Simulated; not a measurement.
Density of states of a Al11BN12 cell (elements on a zinc blende lattice, relaxed), per eV and atom, broadened by Gaussian smearing of width 0.1 eV and averaged over bins of 0.3 eV, from 8 eV under the Fermi level at most up to where the solved bands end.

Method: DFT PBE, scalar-relativistic, plane waves, PAW.

Plane waves to 420 eV, a k mesh through Γ of 4×4×3 on the computed 24-atom cell and Gaussian smearing (0.02 eV); no spin polarisation.

```
CELL_PARAMETERS angstrom
-4.34605 -4.34627 -0.00002
-0.00005 4.34633 4.34692
-4.33650 4.33670 -4.33725
ATOMIC_POSITIONS crystal
B 0.16732 0.83396 0.33748
N 0.33220 0.16376 0.91139
N 0.83397 0.16731 0.93151
N 0.66839 0.33289 0.58466
N 0.16516 0.33290 0.58466
N 0.50064 0.50062 0.24593
N 0.01658 0.53249 0.26026
N 0.33220 0.66907 0.91140
N 0.83751 0.66907 0.91139
N 0.66839 0.83612 0.58466
N 0.16732 0.83397 0.55276
N 0.46879 0.98470 0.26027
N 0.01657 0.98470 0.26026
Al 0.49264 0.99663 0.00621
Al 0.00464 0.99663 0.00621
Al 0.83398 0.16730 0.67440
Al 0.33165 0.16265 0.65899
Al 0.66650 0.33478 0.33418
Al 0.16894 0.33477 0.33418
Al 0.50063 0.50063 0.99333
Al 0.00464 0.50864 0.00621
Al 0.83864 0.66963 0.65899
Al 0.33165 0.66963 0.65899
Al 0.66650 0.83233 0.33418
```

```tsv
E − E_F (eV)	total	N 2p	Al 3p	Al 3s	N 2s
-7.90	0.092	0.054	0.016	0.005	0.002
-7.60	0.159	0.096	0.023	0.014	0.004
-7.30	0.197	0.117	0.033	0.027	0.005
-7.00	0.243	0.145	0.043	0.036	0.005
-6.70	0.377	0.232	0.061	0.053	0.012
-6.40	0.580	0.370	0.085	0.082	0.023
-6.10	0.729	0.474	0.103	0.101	0.035
-5.80	0.283	0.185	0.035	0.034	0.020
-5.50	0.253	0.166	0.041	0.019	0.016
-5.20	0.323	0.220	0.045	0.026	0.018
-4.90	0.361	0.256	0.051	0.030	0.012
-4.60	0.385	0.271	0.054	0.023	0.013
-4.30	0.553	0.400	0.070	0.033	0.018
-4.00	0.540	0.407	0.076	0.029	0.010
-3.70	0.415	0.321	0.061	0.018	0.005
-3.40	0.705	0.556	0.113	0.017	0.006
-3.10	0.750	0.612	0.095	0.020	0.008
-2.80	0.774	0.651	0.091	0.014	0.006
-2.50	0.830	0.719	0.082	0.011	0.004
-2.20	0.752	0.675	0.057	0.005	0.002
-1.90	0.532	0.490	0.028	0.002	0.001
-1.60	0.154	0.145	0.004	0.000	0.000
-1.30	0.000	0.000	0.000	0.000	0.000
-1.00	0.000	0.000	0.000	0.000	0.000
-0.70	0.000	0.000	0.000	0.000	0.000
-0.40	0.000	0.000	0.000	0.000	0.000
-0.10	0.000	0.000	0.000	0.000	0.000
0.20	0.000	0.000	0.000	0.000	0.000
0.50	0.000	0.000	0.000	0.000	0.000
0.80	0.000	0.000	0.000	0.000	0.000
1.10	0.000	0.000	0.000	0.000	0.000
1.40	0.002	0.000	0.001	0.000	0.000
1.70	0.015	0.000	0.010	0.000	0.003
2.00	0.011	0.001	0.006	0.000	0.002
2.30	0.113	0.009	0.062	0.003	0.020
2.60	0.086	0.008	0.046	0.001	0.015
2.90	0.117	0.017	0.062	0.003	0.018
3.20	0.127	0.020	0.055	0.008	0.024
3.50	0.245	0.039	0.112	0.009	0.044
3.80	0.231	0.043	0.119	0.005	0.026
4.10	0.296	0.061	0.136	0.011	0.045
4.40	0.369	0.073	0.174	0.014	0.049
4.70	0.315	0.068	0.141	0.016	0.049
5.00	0.241	0.052	0.107	0.013	0.036
```

The columns after the total are the largest Löwdin projections on the valence shells of the potentials, so they needn't add up, and the weight of a shell that a potential lacks goes to other orbitals. The cell has a gap on the mesh of 3.25 eV.

An odd mesh misses points on the zone edge, so a gap read on it can be too wide.

Cost: 2 runs of about 0.86 core-minutes in all (earlier runs that led there not counted), on AMD EPYC 9R45 (Zen 5) (shared hosts).